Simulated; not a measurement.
Here is the system:

GaSe:
```yaml
crystal:
  lattice:
    - [3.77181, 0.00000, 0.00000]
    - [-1.88591, 3.26649, 0.00000]
    - [0.00000, 0.00000, 16.69332]
  atoms:
    - { symbol: Ga, position: [0.33333, 0.66667, 0.17693] }
    - { symbol: Ga, position: [0.66667, 0.33333, 0.82307] }
    - { symbol: Ga, position: [0.66667, 0.33333, 0.67693] }
    - { symbol: Ga, position: [0.33333, 0.66667, 0.32307] }
    - { symbol: Se, position: [0.33333, 0.66667, 0.60787] }
    - { symbol: Se, position: [0.66667, 0.33333, 0.39213] }
    - { symbol: Se, position: [0.66667, 0.33333, 0.10787] }
    - { symbol: Se, position: [0.33333, 0.66667, 0.89213] }
```

This is the r²SCAN-relaxed structure.

Task: All from r²SCAN (plane waves, PAW), unless another level is named. Give the formation energy from the elements (no fitted shifts).

Result: -0.69 eV/atom.

Task: Give the band gap.

Result: 1.60 eV (direct).

Task: What about the valence-band maximum?

Result: at Γ.

Space group P6_3/mmc. Symmetry was held in the r²SCAN relaxation. A crystal of weakly bound layers computed without a dispersion correction: the cell and the soft elastic constants depend strongly on that. The references are the lowest solids computed at this level, not always the standard phases. Spin–orbit coupling is left out wherever it is not named.

Potentials: the earlier of the program's two PAW sets.
